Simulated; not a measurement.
## Energy ranking of HPbNO4 structures

These are results of an electronic-structure code, DFT PBE, scalar-relativistic, plane waves, PAW, not measurements. All cells share a 420 eV cutoff and Γ-centred k meshes spaced at most about 0.3 Å⁻¹ (2π included). No spin polarisation.

Formation energies are uncorrected and refer to the elements' standard structures at the same level (H₂, N₂, O₂ as molecules).

All energies are static (0 K, no zero-point motion). Larger cells and other orderings weren't all tried, so the list isn't exhaustive. Weakly bound directions are ill-defined at this level, which has no dispersion term (P1 at 17.7 Å³/atom, P1 at 15.6 Å³/atom, Fmm2), and this can change margins and order among such cells. Spin–orbit coupling, which can matter for Pb, is left out. Kohn–Sham gaps at this level usually fall short of measured ones. The missing spin–orbit coupling can work the other way here. With hydrogen, zero-point motion can shift formation energies by some tens of meV/atom.

Invented guesses were relaxed alike, and ends that match in structure were merged. ΔE counts from the first row. Coordination counts O atoms around H, N and Pb (those within 1.25 times the shortest such distance or 1.15 times the sum of covalent radii; a plus sign parts nearer from farther groups; the shortest distance is added where it is long for a bond).

```csv
#,reached from,type and space group,atoms,Å³/atom,coordination,ΔE (meV/atom),gap on mesh (eV)
1,rigid NO3 and OH groups on the sites of single ions; I/F ordered on a cell of MnI2,P1 (No. 1),7,14.5,"H 1, Pb 8, N 3",0,2.82
2,rigid NO3 and OH groups on the sites of single ions; random cell,P1 (No. 1),7,17.7,"H 1, Pb 2+4, N 3",4,3.13
3,rigid NO3 and OH groups on the sites of single ions; TiSnPt type (P1),P1 (No. 1),7,15.6,"H 1, Pb 2+3, N 3",10,2.82
4,"rigid NO3 and OH groups on the sites of single ions; random cell, changed on relaxing",Cm (No. 8),7,13.8,"H 1, Pb 9 from 2.5 Å, N 3",17,2.51
5,rigid NO3 and OH groups on the sites of single ions; ZrNiSn type (P1),P1 (No. 1),7,15.6,"H 1, Pb 3+1, N 3",21,2.89
6,LiTiFeO4 type (P1),P1 (No. 1),7,14.1,"H 1, Pb 2+2+1, N 2",256,0.21
7,LiGeBO4 type (Fmm2),Fmm2 (No. 42),7,19.2,"H 2, Pb 2, N 2",406,2.05
8,LiSiBO4 type (I-4),I-4 (No. 82),7,11.1,"H 4 from 1.7 Å, Pb 8 from 2.5 Å, N 4",585,2.89
```

The lowest: Space group P1 (No. 1), triclinic, a = 4.204 Å, b = 4.339 Å, c = 6.729 Å, α = 71.9°, β = 72.3°, γ = 62.2°. Around H lie 1 O at 0.98 Å, 1 O at 2.03 Å, 2 O at 2.59–2.64 Å, 1 N at 2.81 Å, 1 O at 2.90 Å and 3 Pb at 2.92–3.03 Å; Pb is surrounded by 2 O at 2.48–2.51 Å, 6 O at 2.67–2.93 Å, 3 H at 2.92–3.03 Å and 1 N at 3.26 Å; N has 3 O at 1.25–1.28 Å, 1 H at 2.81 Å and 1 Pb at 3.26 Å; O on its first site is surrounded by 1 H at 0.98 Å, 2 Pb at 2.48–2.51 Å and 1 Pb at 2.72 Å; around O on its second site lie 1 N at 1.28 Å, 2 O at 2.18–2.19 Å and 3 Pb at 2.81–2.93 Å; 2 more sites not described. Its energy over the elements is −0.753 eV/atom. Whether it is stable depends on the other phases of the system, which aren't compared here. An observed structure of this formula, if there is one, may be missing.

```xyz
7
Lattice="4.2041 0.0000 0.0000 2.0217 3.8395 0.0000 2.0469 1.2790 6.2813" Properties=species:S:1:pos:R:3 pbc="T T T"
H     6.4119    3.4218    3.9444
Pb    4.2925    4.6959    5.5497
N     2.2802    1.4940    1.8951
O     6.4140    3.5006    4.9249
O     2.3104    1.0038    0.7095
O     2.3185    0.7238    2.8804
O     2.2113    2.7408    2.0273
```

The second: Space group P1 (No. 1), triclinic, a = 3.858 Å, b = 5.535 Å, c = 6.055 Å, α = 106.6°, β = 94.0°, γ = 90.4°. H has 1 O at 0.98 Å; Pb has 2 O at 2.28–2.38 Å and 4 O at 2.78–2.85 Å; N is surrounded by 3 O at 1.25–1.28 Å; O on its first site is surrounded by 1 N at 1.25 Å; 3 more sites not described. Counting O atoms around H, N and Pb, the first has H 1, Pb 8, N 3 and the second has H 1, Pb 2+4, N 3. Cells relaxed within their symmetry can be saddle points.

```cif
data_structure
_symmetry_space_group_name_H-M 'P 1'
_symmetry_Int_Tables_number 1
_cell_length_a 3.8578
_cell_length_b 5.5352
_cell_length_c 6.0554
_cell_angle_alpha 106.621
_cell_angle_beta 93.975
_cell_angle_gamma 90.445
_cell_volume 123.55
loop_
_atom_site_label
_atom_site_type_symbol
_atom_site_fract_x
_atom_site_fract_y
_atom_site_fract_z
_atom_site_occupancy
H1 H 0.10913 0.65719 0.54463 1
Pb1 Pb 0.61029 0.52127 0.15100 1
N1 N 0.91580 0.96263 0.95867 1
O1 O 0.01384 0.13639 0.88084 1
O2 O 0.72398 0.01057 0.12858 1
O3 O 0.00389 0.73732 0.87043 1
O4 O 0.11927 0.59324 0.37651 1
```

Some structure types and database cells were kept out of the candidates from the start, so a known form may be missing.
